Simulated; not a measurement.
SrAg2Ge2:
```yaml
crystal:
  lattice:
    - [-2.20842, 2.20842, 5.34067]
    - [2.20842, -2.20842, 5.34067]
    - [2.20842, 2.20842, -5.34067]
  atoms:
    - { symbol: Ge, position: [0.38479, 0.38479, 0.00000] }
    - { symbol: Ge, position: [0.61521, 0.61521, 0.00000] }
    - { symbol: Ag, position: [0.75000, 0.25000, 0.50000] }
    - { symbol: Ag, position: [0.25000, 0.75000, 0.50000] }
    - { symbol: Sr, position: [0.00000, 0.00000, 0.00000] }
```

Relaxed with PBEsol. Special points in fractions of this cell's reciprocal vectors: Γ (0.000, 0.000, 0.000); X (0.000, 0.000, 0.500); P (0.250, 0.250, 0.250); N (0.000, 0.500, 0.000); M (0.500, 0.500, -0.500); S (0.293, 0.707, -0.293); S0 (-0.293, 0.293, 0.293); R (-0.085, 0.085, 0.500); G (0.500, 0.500, -0.085).

Task: List the band energies nearest the Fermi level at these points for PBEsol (plane waves, PAW).

Result: In eV from the Fermi level; about four levels below and three above (degenerate sets whole), none deeper than 8.9 eV; points with the same levels are listed once.

```csv
k,below,above
Γ,-3.66 -3.45 -0.93 -0.93,0.79 0.79 0.86
X,-2.48 -2.17 -1.98 -0.95,2.04 3.58 3.81
P,-2.40 -2.40 -1.43 -1.43,1.33 4.79 4.94 4.94
N,-4.72 -3.66 -2.82 -0.61,0.55 1.50 1.80
M,-4.23 -3.66 -1.37 -1.37,0.10 0.81 1.51
S,-4.40 -0.96 -0.78 -0.73,2.19 2.64 2.94
R,-2.46 -1.80 -1.80 -0.75,2.06 3.74 3.79
```

Space group I4/mmm. The workflow started from an entry of the Crystallography Open Database (COD). Whether it is the stable phase at ambient conditions was not checked. Symmetry was held in the PBEsol relaxation; whether a distortion lowers the energy is not shown. No spin polarisation was allowed. Scalar-relativistic: spin–orbit coupling is off unless named, which matters more the heavier the elements.

Potentials: the later of the program's two PAW sets.
